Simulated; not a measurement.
# C with boron replacing C — gradients around a point defect

Defect: boron replacing C, cell charge -1, 54 atoms; a supercell of C (diamond type, Fd-3m) built from an entry of the Crystallography Open Database (COD), with all atoms left at the host's positions.

Space group F-43m (No. 216); a = 10.7002 Å.

| site | Wyckoff | site symmetry | x | y | z |
| --- | --- | --- | --- | --- | --- |
| B | 4a | -43m | 0.0000 | 0.0000 | 0.0000 |
| C2 | 48h | ..m | 0.1667 | 0.0000 | 0.1667 |
| C5 | 16e | .3m | 0.3333 | 0.8333 | 0.1667 |
| C9 | 16e | .3m | 0.6667 | 0.6667 | 0.3333 |
| C15 | 24f | 2.mm | 0.5000 | 0.6667 | 0.5000 |
| C28 | 16e | .3m | 0.0833 | 0.9167 | 0.0833 |
| C29 | 24g | 2.mm | 0.2500 | 0.9167 | 0.2500 |
| C33 | 48h | ..m | 0.5833 | 0.7500 | 0.4167 |
| C41 | 16e | .3m | 0.4167 | 0.5833 | 0.4167 |
| C54 | 4c | -43m | 0.7500 | 0.2500 | 0.7500 |

One atom of each set is listed; the run and its k-mesh use a cell of 54 atoms with edges of 7.57, 7.57, 7.57 Å.

Computed with an electronic-structure code: DFT, PBE, plane waves and PAW, scalar-relativistic, 420 eV cutoff, Γ-centred 3×3×3 k-points, Fermi–Dirac smearing 0.01 eV, cell charge -1.

C_Q = eQV_zz/h, which is 24.18 MHz for Q = 1 b and V_zz = 10²¹ V/m²; η = (V_xx − V_yy)/V_zz.

Moments used: Q(11B) = 40.59 mb. A dash for C_Q marks nuclei without such a moment.

Q: List the sites by distance from the defect with their parameters.

A: The run is not spin-polarised.

```tsv
site	atoms alike	distance (Å)	to the next image (Å)	V_zz (10²¹ V/m²)	η	C_Q (MHz)
B	1	0.00	7.57	0.00	–	0
C28	4	1.54	6.37	-3.37	0.00	–
C2	12	2.52	5.04	-0.55	0.15	–
C33	12	2.96	5.28	0.19	0.58	–
C15	6	3.57	5.64	0.084	0.79	–
C29	6	3.89	3.89	-0.28	0.94	–
C5	4	4.37	4.37	0.13	0.00	–
C9	4	4.37	4.37	0.12	0.00	–
C41	4	4.63	4.63	-0.042	0.00	–
C54	1	4.63	4.63	0.00	–	–
```

In the pure host every site is cubic and has no gradient, so all of these come from the defect and its images; values under about 0.05 can also be numerical noise.

The impurity has 4 C at 1.54 Å.

The defect repeats with the cell of 54 atoms, so it feels its images. C29, C5, C9, C41 and C54 lie about as near to a second image as to the first, so V_zz and η there (zeros too) aren't those beside a lone defect. A uniform background compensates the cell's charge. The neighbours have not yet relaxed around the defect (largest force 1.5 eV/Å), and relaxing can change the values around it severalfold. Where η is near 1 the sign of V_zz means little.

Hardware: 1 thread of Arm Neoverse V2 (aarch64; 8 cores open to the job, memory cap 3.0 GiB, no GPU), a shared host with a load of 0.7 a core. Wall time 31 s, CPU time 32 s, peak memory 0.65 GiB.
